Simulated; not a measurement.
hypothetical SiSe$_{2}$ (2H-MoS2 type, space group P6_3/mmc)

```
SiSe2
1.0
    3.48193     0.00000     0.00000
   -1.74097     3.01544     0.00000
    0.00000     0.00000    11.22896
Si Se
2 4
Direct
  0.33333   0.66667   0.25000
  0.66667   0.33333   0.75000
  0.33333   0.66667   0.60994
  0.66667   0.33333   0.10994
  0.66667   0.33333   0.39006
  0.33333   0.66667   0.89006
```

The slice is a (0001) plane (indices of the conventional cell) through the point (0.333, 0.667, 0.890) (fractional), spanned by u = [110] and v = [1 -1 0] in vectors of this cell: u (3.48 Å) and v (6.03 Å, at 90° to u). It covers one period; positions are fractions (u, v).

The numbers are results of PBEsol (plane waves to 420 eV, PAW, scalar-relativistic), not measurements. k mesh 15×15×4. Inside the PAW spheres the values are not all-electron values, and peaks at nuclei hang on which shells count as valence. SiSe2 was placed on the 2H-MoS2 prototype; in this space group it isn't among the measured cells at hand, so it is a hypothetical phase, unless it forms under other conditions; the measured ambient cells at hand have space group No. 72. SiSe2 was relaxed with its symmetry unable to fall. The PAW data are the program's earlier set.

### Question
Sketch the valence electron density on this plane as a map.

### Answer
```
|874321112347|
|543321012334|
|332211011223|
|221110001112|
|000011111000|
|000112221100|
|001223332210|
|001234543210|
|012347874321|
|012358985321|
|112347874321|
|012334543321|
|011223332211|
|001112221110|
|111000000011|
|221100000112|
|332210001223|
|543210001234|
|874321012347|
|985321012358|
```
Scale: ten equal steps from -1.27 (start of '0') to 1.81 (end of '9'), in the order '0123456789'. Values: log₁₀ of the valence density in e/Å³. The map has 12 points along u (one character each, u = 0 at the left) and 20 along v (v = 0 in the bottom row). The scale is logarithmic, as a density can span decades between atoms and voids.
